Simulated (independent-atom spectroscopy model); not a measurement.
Calculated for a thin film: kinematic factor at the mean atomic weight, Rutherford cross section in the laboratory frame with L'Ecuyer screening, area = atoms × cross section. Energy loss, isotope splitting and nuclear resonances are left out, resolution is ideal, and atoms about as light as the ion give no peak. Conditions: 3 MeV ⁷Li ions, scattering angle 165°.

Q: Which composition gives this spectrum?

```tsv
energy (keV)	relative intensity
2359	81.2
2466	58.9
2599	100.0
```

In this model the signal per atom, relative to the largest, is 0.406 for the peak at 2359, 0.589 for the peak at 2466, 1.00 for the peak at 2599.

A. PrIn₅Ir
B. PrIn₂Ir
C. Pr₂In₂Ir₃
D. Pr₂In₂Ir

A: B. Assignments: 2359 In, 2466 Pr, 2599 Ir. Intensity over signal per atom gives In 81.2/0.406 ≈ 200, Pr 58.9/0.589 ≈ 100, Ir 100.0/1.00 ≈ 100, in the ratio 2 : 1 : 1.
